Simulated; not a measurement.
**14N fingerprints of the forms of Ti3N2O3**

Computed with an electronic-structure code: DFT, PBE, plane waves and PAW, scalar-relativistic, 420 eV cutoff. Q(14N) = 20.44 mb, I = 1. The cells come from the Materials Project (computed, not necessarily observed phases), with the atoms as given. Calculated pressures reach 3 GPa in size in them. Spin–orbit coupling is left out.

(1) Rank the structures by their largest 14N |C_Q|, smallest first.
A.
Ti3N2O3
```cif
data_Ti3N2O3
_symmetry_space_group_name_H-M 'Cmcm'
_symmetry_Int_Tables_number 63
_cell_length_a 3.8262
_cell_length_b 9.7537
_cell_length_c 9.8403
_cell_angle_alpha 90.000
_cell_angle_beta 90.000
_cell_angle_gamma 90.000
loop_
_atom_site_label
_atom_site_type_symbol
_atom_site_symmetry_multiplicity
_atom_site_Wyckoff_symbol
_atom_site_fract_x
_atom_site_fract_y
_atom_site_fract_z
Ti1 Ti 4 c 0.5000 0.6992 0.7500
Ti2 Ti 8 f 0.5000 0.6434 0.4467
N N 8 f 0.5000 0.8077 0.9229
O11 O 4 c 0.5000 0.7486 0.2500
O12 O 8 f 0.5000 0.5450 0.6182
```
B.
Ti3N2O3
Space group Cm (No. 8); a = 9.8769, b = 3.8165, c = 9.9736 Å, β = 90.50°.

| site | Wyckoff | site symmetry | x | y | z |
| --- | --- | --- | --- | --- | --- |
| Ti1 | 2a | m | 0.1917 | 0.0000 | 0.2487 |
| Ti2 | 2a | m | 0.1442 | 0.0000 | 0.9471 |
| Ti3 | 2a | m | 0.1347 | 0.0000 | 0.5530 |
| Ti4 | 2a | m | 0.7975 | 0.0000 | 0.7472 |
| Ti5 | 2a | m | 0.8561 | 0.0000 | 0.0481 |
| Ti6 | 2a | m | 0.8647 | 0.0000 | 0.4432 |
| N7 | 2a | m | 0.3060 | 0.0000 | 0.0769 |
| N8 | 2a | m | 0.0458 | 0.0000 | 0.3817 |
| N9 | 2a | m | 0.6947 | 0.0000 | 0.5753 |
| N10 | 2a | m | 0.6925 | 0.0000 | 0.9221 |
| O11 | 2a | m | 0.3152 | 0.0000 | 0.4243 |
| O12 | 2a | m | 0.2473 | 0.0000 | 0.7529 |
| O13 | 2a | m | 0.0458 | 0.0000 | 0.1176 |
| O14 | 2a | m | 0.7542 | 0.0000 | 0.2581 |
| O15 | 2a | m | 0.9541 | 0.0000 | 0.8828 |
| O16 | 2a | m | 0.9554 | 0.0000 | 0.6211 |

Results:

(1) A (0.372 MHz), B (1.10 MHz).

Of two timed runs behind this (inputs of 16 atoms), the shorter took 38 s of wall time and the longer 78 s, on one thread of Arm Neoverse V1 or Arm Neoverse V2. Launch command: `dft run input.yaml --threads 1 --pin off --max-ram 2560MiB --backend cpu --events-out ev --progress --plain --runs-dir out`. The hosts were shared, so the times are rough. The program was a development build.
